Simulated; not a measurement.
ScPt$_{3}$:
```cif
data_Pt3Sc
_chemical_formula_sum 'Sc1 Pt3'
_space_group_name_H-M_alt 'Pm-3m'
_space_group_IT_number 221
_space_group_name_Hall '-P 4 2 3'
_cell_length_a 3.92156
_cell_length_b 3.92156
_cell_length_c 3.92156
_cell_angle_alpha 90.000
_cell_angle_beta 90.000
_cell_angle_gamma 90.000
loop_
_atom_site_label
_atom_site_type_symbol
_atom_site_symmetry_multiplicity
_atom_site_Wyckoff_symbol
_atom_site_fract_x
_atom_site_fract_y
_atom_site_fract_z
_atom_site_occupancy
Sc1 Sc 1 a 0.00000 0.00000 0.00000 1
Pt1 Pt 3 c 0.00000 0.50000 0.50000 1
```

Relaxed with LDA.

### Question
Decompose the optical modes at the zone centre into irreducible representations, and say which are infrared and Raman allowed.

### Answer
Point group m-3m: Γ_opt = 2T1u + T2u. Infrared: T1u. Raman: none.

### Question
Assign frequencies (DFPT, the unnamed program at the LDA level (PAW)).

### Answer
T2u 129, T1u 168, T1u 239 cm⁻¹.

The first step of the workflow began from a Materials Project structure, measured or hypothetical; the Crystallography Open Database files this formula in space group No. 221, but the cells were not matched. Its standing as an ambient phase is unchecked. Symmetry was held in the LDA relaxation; whether a distortion lowers the energy is not shown. The run is not spin-polarised. As this level gives no gap, phonon frequencies hold no LO–TO term and depend on the k-mesh and smearing (Fermi–Dirac, 0.1 eV here). Spin–orbit coupling is left out wherever it is not named.

Potentials: the later of the program's two PAW sets.
